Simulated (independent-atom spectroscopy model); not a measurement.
# X-ray reflectivity of Cu / HfN / Rh / GaN

Model calculation of the specular X-ray reflectivity by Parratt recursion with Névot-Croce roughness and Henke factors; no beam divergence or background; θ is the grazing angle of incidence, not 2θ. Photon energy 8047.8 eV; layers from the top.

```csv
layer,density (g/cm³),thickness (nm),roughness of its top (nm)
Cu,8.19,3.16,0.12
HfN,13.34,7.53,0.13
Rh,12.01,3.34,0.68
GaN,6.15,substrate,0.55
```

(θ (°), log₁₀ R): (0.100, -0.01), (0.150, -0.01), (0.200, -0.02), (0.250, -0.02), (0.300, -0.03), (0.350, -0.05), (0.400, -0.10), (0.450, -0.22), (0.500, -0.60), (0.550, -1.70), (0.600, -1.93), (0.650, -1.62), (0.700, -1.85), (0.750, -2.57), (0.800, -3.42), (0.850, -2.59), (0.900, -2.47), (0.950, -2.72), (1.000, -3.46), (1.050, -3.59), (1.100, -2.91), (1.150, -2.70), (1.200, -2.73), (1.250, -2.94), (1.300, -3.26), (1.350, -3.34), (1.400, -3.14), (1.450, -3.02), (1.500, -3.05), (1.550, -3.21), (1.600, -3.49), (1.650, -3.71), (1.700, -3.68), (1.750, -3.58), (1.800, -3.60), (1.850, -3.75), (1.900, -4.07), (1.950, -4.50), (2.000, -4.61), (2.050, -4.44)

The reflectivity stays below one half from 0.5° on. Away from its ends the grid shows 6 minima deeper than 0.02 in log₁₀ R, and log₁₀ R is -4.4 at 2.05°.
